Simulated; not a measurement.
Given:

ZnO:
```
CELL_PARAMETERS angstrom
      0.00000     2.13370     2.13370
      2.13370     0.00000     2.13370
      2.13370     2.13370     0.00000
ATOMIC_POSITIONS crystal
  Zn 0.50000 0.50000 0.50000
  O  0.00000 0.00000 0.00000
```

This is the r²SCAN-relaxed structure.

### Question
All from r²SCAN (plane waves, PAW), unless another level is named. Predict the highest zone-centre frequency (without LO–TO term).

### Answer
240 cm⁻¹.

### Question
Next, the Young's modulus?

### Answer
198 GPa.

Space group Fm-3m (rock salt). This is a known high-pressure phase of the composition, computed here at zero pressure and temperature. Symmetry was held in the r²SCAN relaxation; phonons on a q-mesh show no instability.

Potentials: the later of the program's two PAW sets.
